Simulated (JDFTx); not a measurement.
An input for JDFTx (a modified build) (HfSi(001), nonlinear PCM (GLSSA13), water, 1 M KF; bohr, hartree) and the course of its log:

```
lattice \
  7.1209226746 0.0000000000 0.0000000000 \
  0.0000000000 9.8708899257 0.0000000000 \
  0.0000000000 0.0000000000 50.8336327524
coords-type Lattice
ion Hf 0.7500000000 0.6256100000 -0.1466512740 0
ion Hf 0.2500000000 0.1256100000 -0.1084565330 0
ion Hf 0.7500000000 0.8743900000 -0.0190973700 0
ion Hf 0.2500000000 0.3743900000 0.0190973700 0
ion Hf 0.7500000000 0.6256100000 0.1084565330 0
ion Hf 0.2500000000 0.1256100000 0.1466512740 0
ion Si 0.2500000000 0.8763946925 -0.2044511954 0
ion Si 0.7500000000 0.1470553867 -0.1882667656 0
ion Si 0.2500000000 0.6391300000 -0.0747772000 0
ion Si 0.7500000000 0.3608700000 -0.0527767030 0
ion Si 0.2500000000 0.8608700000 0.0527767030 0
ion Si 0.7500000000 0.1391300000 0.0747772000 0
ion Si 0.2500000000 0.6470553867 0.1882667656 0
ion Si 0.7500000000 0.3763946925 0.2044511954 0
ion-species pseudo/hf_pbe_v1.upf
ion-species pseudo/si_pbe_v1.upf
elec-cutoff 20 100
elec-ex-corr gga-PBE
coulomb-interaction Slab 001
coulomb-truncation-embed 0 0 0
kpoint-folding 6 4 1
elec-smearing Fermi 0.01
elec-n-bands 72
electronic-scf nIterations 100 energyDiffThreshold 1e-08
fluid NonlinearPCM
pcm-variant GLSSA13
fluid-solvent H2O
fluid-cation K+ 1
fluid-anion F- 1
wavefunction read vac.wfns
elec-initial-eigenvals vac.eigenvals
dump-name f2.$VAR
dump End State Ecomponents EigStats BandEigs Forces ElecDensity IonicPositions Fillings Kpoints Dtot FluidDebug BoundCharge FluidDensity
```

```
[one cycle in 5 is shown, and the last three; fluid-solver lines are left out]
	FillingsUpdate:  mu: -0.170771494  nElectrons: 104.000000
SCF: Cycle:  0   F: -330.746249713355837   dF: +1.571e-05   |Residual|: 2.549e-03   |deigs|: 2.195e-05
	FillingsUpdate:  mu: -0.170532077  nElectrons: 104.000000
SCF: Cycle:  5   F: -330.746310060988492   dF: -1.409e-06   |Residual|: 1.477e-04   |deigs|: 8.217e-05
	FillingsUpdate:  mu: -0.170460248  nElectrons: 104.000000
SCF: Cycle: 10   F: -330.746310270046081   dF: +2.512e-08   |Residual|: 3.088e-05   |deigs|: 5.431e-05
	FillingsUpdate:  mu: -0.170440026  nElectrons: 104.000000
SCF: Cycle: 15   F: -330.746310301545520   dF: +1.538e-08   |Residual|: 2.459e-05   |deigs|: 3.820e-05
	FillingsUpdate:  mu: -0.170437116  nElectrons: 104.000000
SCF: Cycle: 20   F: -330.746310322405236   dF: -8.587e-10   |Residual|: 1.474e-05   |deigs|: 9.201e-06
	FillingsUpdate:  mu: -0.170429094  nElectrons: 104.000000
SCF: Cycle: 25   F: -330.746310310798322   dF: +1.683e-08   |Residual|: 1.649e-05   |deigs|: 1.512e-05
	FillingsUpdate:  mu: -0.170443574  nElectrons: 104.000000
SCF: Cycle: 30   F: -330.746310326145476   dF: -1.569e-08   |Residual|: 6.856e-06   |deigs|: 1.727e-05
	FillingsUpdate:  mu: -0.170425096  nElectrons: 104.000000
SCF: Cycle: 35   F: -330.746310316174743   dF: +1.005e-08   |Residual|: 1.463e-05   |deigs|: 2.031e-05
	FillingsUpdate:  mu: -0.170443097  nElectrons: 104.000000
SCF: Cycle: 40   F: -330.746310327072649   dF: -2.454e-08   |Residual|: 6.709e-06   |deigs|: 2.013e-05
	FillingsUpdate:  mu: -0.170425457  nElectrons: 104.000000
SCF: Cycle: 45   F: -330.746310308857971   dF: +1.794e-08   |Residual|: 1.522e-05   |deigs|: 1.913e-05
	FillingsUpdate:  mu: -0.170442435  nElectrons: 104.000000
SCF: Cycle: 50   F: -330.746310327954916   dF: -2.398e-08   |Residual|: 5.002e-06   |deigs|: 1.976e-05
	FillingsUpdate:  mu: -0.170429430  nElectrons: 104.000000
SCF: Cycle: 55   F: -330.746310311053378   dF: +1.718e-08   |Residual|: 1.520e-05   |deigs|: 1.421e-05
	FillingsUpdate:  mu: -0.170442491  nElectrons: 104.000000
SCF: Cycle: 60   F: -330.746310328514141   dF: -1.739e-08   |Residual|: 4.642e-06   |deigs|: 1.919e-05
	FillingsUpdate:  mu: -0.170426562  nElectrons: 104.000000
SCF: Cycle: 65   F: -330.746310310699755   dF: +1.700e-08   |Residual|: 1.533e-05   |deigs|: 1.790e-05
	FillingsUpdate:  mu: -0.170442764  nElectrons: 104.000000
SCF: Cycle: 70   F: -330.746310328365325   dF: -2.435e-08   |Residual|: 4.360e-06   |deigs|: 2.173e-05
	FillingsUpdate:  mu: -0.170428950  nElectrons: 104.000000
SCF: Cycle: 75   F: -330.746310311423827   dF: +1.665e-08   |Residual|: 1.498e-05   |deigs|: 1.492e-05
	FillingsUpdate:  mu: -0.170442739  nElectrons: 104.000000
SCF: Cycle: 80   F: -330.746310328354184   dF: -1.786e-08   |Residual|: 4.406e-06   |deigs|: 1.840e-05
	FillingsUpdate:  mu: -0.170429129  nElectrons: 104.000000
SCF: Cycle: 85   F: -330.746310309472449   dF: +1.868e-08   |Residual|: 1.574e-05   |deigs|: 1.484e-05
	FillingsUpdate:  mu: -0.170443752  nElectrons: 104.000000
SCF: Cycle: 90   F: -330.746310327642675   dF: -1.156e-08   |Residual|: 5.158e-06   |deigs|: 1.829e-05
	FillingsUpdate:  mu: -0.170429645  nElectrons: 104.000000
SCF: Cycle: 95   F: -330.746310315697997   dF: +1.232e-08   |Residual|: 1.375e-05   |deigs|: 1.415e-05
	FillingsUpdate:  mu: -0.170427191  nElectrons: 104.000000
SCF: Cycle: 97   F: -330.746310312202183   dF: +1.524e-08   |Residual|: 1.532e-05   |deigs|: 1.679e-05
	FillingsUpdate:  mu: -0.170444014  nElectrons: 104.000000
SCF: Cycle: 98   F: -330.746310327335095   dF: -1.513e-08   |Residual|: 5.386e-06   |deigs|: 1.813e-05
	FillingsUpdate:  mu: -0.170425534  nElectrons: 104.000000
SCF: Cycle: 99   F: -330.746310309341027   dF: +1.799e-08   |Residual|: 1.689e-05   |deigs|: 1.985e-05
SCF: None of the convergence criteria satisfied after 100 iterations.
IonicMinimize: Iter:   0  F: -330.746310309341027  |grad|_K:  0.000e+00
IonicMinimize: Converged (|grad|_K<1.000000e-04).
```

This run gave no converged result. The loop ran out of cycles short of its threshold. It has stalled and not diverged: the last ten energies span 2e-08 Ha, so the total is near its end, but levels, forces and charges aren't shown converged.
